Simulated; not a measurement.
## InGaO: balancing the decomposition

Theory: DFT PBE, scalar-relativistic, plane waves, PAW. All cells share a 420 eV cutoff and Γ-centred k meshes spaced at most about 0.3 Å⁻¹ (about 0.25 or finer for metals, 2π included). No spin polarisation.

Energies over the elements count from the elements' standard structures at the same level (O₂ as a molecule), with no fitted energy shifts.

Temperature and zero-point effects are left out. Weakly bound directions are ill-defined at this level, which has no dispersion term (InGaO P-6m2).

A trial structure of InGaO (reached from: SrSiNi type (P-6m2); relaxed: space group P-6m2 (No. 187), a = 3.404 Å, c = 5.908 Å) has a formation energy of -0.559 eV/atom. At its composition the lowest mixture among the elements and 11 reference phases computed alike (others may be missing) consists of these:

| phase | source | ΔE_f (eV/atom) |
| --- | --- | --- |
| In (solid) | element | -0.002 |
| Ga (solid) | element | -0.001 |
| Ga2O3 (C2/m) | Materials Project | -1.823 |

The lowest database cells of In (-0.002) and Ga (-0.001) lie slightly below the reference, hence the non-zero entries.

Q: Write the balanced decomposition and find its energy per atom, per formula unit and per mole of formula units.

A: Balancing In, Ga and O gives 3 InGaO → 3 In + Ga + Ga2O3. The left side holds 9 atoms, and the products take 3/9 (In), 1/9 (Ga) and 5/9 (Ga2O3) of them. The mixture therefore lies at 3/9 × (-0.002) + 1/9 × (-0.001) + 5/9 × (-1.823) = -1.014 eV/atom. The reaction energy is -1.014 − (-0.559) = -0.455 eV/atom. Times 3 atoms that is -1.365 eV per InGaO, and times 96.485 it is -132 kJ per mole of InGaO. Decomposition is downhill, so the trial structure is unstable against this mixture.
